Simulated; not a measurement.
The relaxed structure here is a generated cell of BaF2: the first start was made by placing the elements on the sites of a structure type, and the end was not matched to a known phase here, so it may be hypothetical. Known forms of BaF2 include space group No. 225.

A structure of BaF$_{2}$ relaxed with PBEsol (plane waves to 420 eV, PAW, scalar-relativistic); single points at other levels follow on the same geometry (PAW; PBEsol+SOC at 420 eV on a 8×8×5 k-mesh; spin-orbit coupling only where +SOC is written). Space group P4/nmm (No. 129).

Space group P4/nmm, origin choice 1 (No. 129); a = 3.9802 Å, b = 3.9802 Å, c = 6.6850 Å, α = 90.00°, β = 90.00°, γ = 90.00°

| atom | site | symmetry | x | y | z |
|---|---|---|---|---|---|
| F | 2a | -4m2 | 0.0000 | 0.0000 | 0.0000 |
| F | 2c | 4mm | 0.5000 | 0.0000 | 0.3654 |
| Ba | 2c | 4mm | 0.0000 | 0.5000 | 0.2429 |

| level | gap (eV) | kind | conduction minimum |
|---|---|---|---|
| PBEsol | 6.38 | indirect | Γ |
| PBEsol+SOC | … | … | … |

Problem. Complete the blanks.

Solution. 
- PBEsol+SOC, gap (eV): 6.36
- PBEsol+SOC, kind: direct
- PBEsol+SOC, conduction minimum: Γ

The shift from spin-orbit coupling is approximate. No spin polarisation in the result.

The run could not lose the symmetry of its start, so the end can be a saddle point.
